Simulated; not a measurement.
**HfCo in the CsCl-type structure**

Level of theory: DFT, PBE, scalar-relativistic, collinear spin; plane waves to 420 eV with PAW datasets, 10×10×10 k-mesh, Gaussian smearing of 0.05 eV; PAW files: the program's generated set soft_2.

```yaml
crystal:
  lattice:
    - [3.16506, 0.00000, 0.00000]
    - [0.00000, 3.16506, 0.00000]
    - [0.00000, 0.00000, 3.16506]
  atoms:
    - { symbol: Hf, position: [0.00000, 0.00000, 0.00000] }
    - { symbol: Co, position: [0.50000, 0.50000, 0.50000] }
```

The start was a prototype's sites filled with these elements; the Crystallography Open Database holds the compound in this structure.

The geometry is fixed. Moments are started on Co in several ways. q is the propagation vector of an order in a doubled cell, in units of this cell's reciprocal vectors; doubled cells take an equivalent mesh or are counted from a ferromagnetic run in the same cell, unless said otherwise. Energies count from the first row, the state in which the cell was relaxed.

The starts:
- ferromagnetic
- no spin polarisation
- antiparallel, q = (0, 0, 1/2)
- antiparallel, q = (0, 1/2, 1/2)
- antiparallel, q = (1/2, 1/2, 1/2)
- small parallel moments

Problem. Which start ends lowest, and how far above it lies the solution without spin polarisation?

Solution. Lowest, alike within 0.5 meV/atom: ferromagnetic; small parallel moments (which grew into the full parallel moments). Without spin polarisation the energy is 25 meV/atom higher.

```csv
start,largest typed moment (μB),ΔE (meV/atom),gap on the mesh (eV),P (GPa),final spin moments (μB)
ferromagnetic,1.09,0.0,metal,-0.1,Hf -0.06; Co 0.96
no spin polarisation,0.00,25.1,metal,-2.2,none
"antiparallel, q = (0, 0, 1/2)",1.50,17.5,metal,-0.2,"Co 0.86, -0.86"
"antiparallel, q = (0, 1/2, 1/2)",1.50,18.1,metal,-0.5,"Co 0.80, -0.80"
"antiparallel, q = (1/2, 1/2, 1/2)",1.50,16.0,metal,-0.8,"Co 0.72, -0.72"
small parallel moments,0.50,0.0,metal,-0.1,Hf -0.06; Co 0.96
```

The program noted a lower state or an instability beside: antiparallel, q = (0, 0, 1/2); antiparallel, q = (0, 1/2, 1/2); antiparallel, q = (1/2, 1/2, 1/2). The lower rows of the table may be what it saw.

The cell was relaxed in the state of the first row, and its shape doesn't suit: antiparallel, q = (0, 0, 1/2) (uneven stress of 2.3 GPa); antiparallel, q = (0, 1/2, 1/2) (uneven stress of 1.8 GPa).

Without spin polarisation the pressure is 2.1 GPa lower than in the lowest state, so the magnetic solution wants the larger cell.

Only orders that fit these small cells were tried, so the real crystal's order may be another.

These numbers lack spin–orbit coupling. Site moments are of spin, integrated over atomic spheres.

The open shells may stand above their lowest state.

Run times: 7 of the runs behind this (inputs of 2 to 4 atoms) took 1.8 s to 2.8 min of wall time each (median 16 s), on 2 threads of Arm Neoverse V1. Launch command: `dft run input.yaml --threads 2 --pin off --max-ram 2662MiB --backend cpu --events-out ev --progress --plain --runs-dir out`. The hosts were shared, and the program was a development build.
